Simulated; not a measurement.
Question: ZrAl3 in space group I4/mmm (No. 139; Al on 4c, Al on 4d, Al on 4e, Zr on 4e) is relaxed with plane-wave PAW PBEsol. What lattice parameters of the conventional cell result?

Answer: a = 3.985 Å, c = 17.175 Å.

Question: Give the free coordinates with the occupied sites.

Answer: In one choice of origin and axes:

| atom | site | symmetry | x | y | z |
|---|---|---|---|---|---|
| Al | 4c | mmm. | 0.0000 | 0.5000 | 0.0000 |
| Al | 4d | -4m2 | 0.0000 | 0.5000 | 0.2500 |
| Al | 4e | 4mm | 0.0000 | 0.0000 | 0.3746 |
| Zr | 4e | 4mm | 0.0000 | 0.0000 | 0.1188 |

The workflow started from an entry of the Crystallography Open Database (COD). Its standing as an ambient phase is unchecked. Symmetry was held in the PBEsol relaxation; whether a distortion lowers the energy is not shown. No spin polarisation was allowed. Axis ratios of metals converge slowly with the k-mesh, so a and c are less sure than the volume.

Potentials: the later of the program's two PAW sets.
